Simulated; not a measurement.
Given:

Li$_{3}$Bi in space group Fm-3m (No. 225; Li on 8c, Li on 4b, Bi on 4a), a = 6.723 Å, b = 6.723 Å, c = 6.723 Å, α = 90.00°, β = 90.00°, γ = 90.00°; the cell used has 4 atoms.

This is the PBE-relaxed structure.

Q: All from the unnamed program at the PBE level (PAW), unless another level is named. Give the band gap.

A: 0.37 eV (indirect).

Q: Next, the formation energy from the elements (no fitted shifts)?

A: -0.54 eV/atom.

Q: And the smallest direct gap on the standard path?

A: 0.94 eV.

Q: And the conduction-band minimum?

A: at X (3 equivalent valleys).

Q: Give the valence-band maximum.

A: on the K–Γ line, 80 % of the way from K.

The first step of the workflow began from a Materials Project structure, measured or hypothetical; the Crystallography Open Database copy checked does not list it. With Li and Bi taken as one species the cell has the higher symmetry Im-3m, so it may be an ordered model of a mixed-site phase. Whether it is the stable phase at ambient conditions was not checked. The cell was relaxed with PBE under the symmetry of its start; whether a distortion lowers the energy is not shown. The references are the lowest solids computed at this level, not always the standard phases. Scalar-relativistic: spin–orbit coupling is off unless named, which matters more the heavier the elements.

Potentials: the later of the program's two PAW sets.
